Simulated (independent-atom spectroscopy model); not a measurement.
## TiSe₂O₆: photoelectron survey

Material: TiSe₂O₆, density 3.966 g/cm³ (from a DFT-relaxed cell). Peak areas are calculated for a homogeneous solid (computed cross sections, dipole angular factors, TPP-2M paths, tabulated binding energies of the elements, no chemical shifts). The TPP-2M gap parameter is set to 0, which shortens the paths if the solid is an insulator. Listed are full shells bound by more than 14 eV, with kinetic energy above 150 eV and area above 1 % of the strongest (a doublet is listed only if both partners pass the cuts on binding and kinetic energy, and then whole if its stronger partner passes 1 %); Auger lines and the 2s levels of N, O and F are left out, and shallow levels are bands in real solids.

Conditions: photon energy 1486.7 eV, 45° between source and analyser.

Peaks as binding energy (eV) (assignment, relative intensity): 32.6 (Ti 3p, 7.0), 54.6 (Se 3d5/2, 24.2), 55.5 (Se 3d3/2, 16.6), 58.7 (Ti 3s, 3.7), 160.7 (Se 3p3/2, 46.9), 166.5 (Se 3p1/2, 24.4), 229.6 (Se 3s, 20.3), 453.8 (Ti 2p3/2, 34.0), 460.2 (Ti 2p1/2, 17.5), 532.0 (O 1s, 100.0), 560.9 (Ti 2s, 18.3).
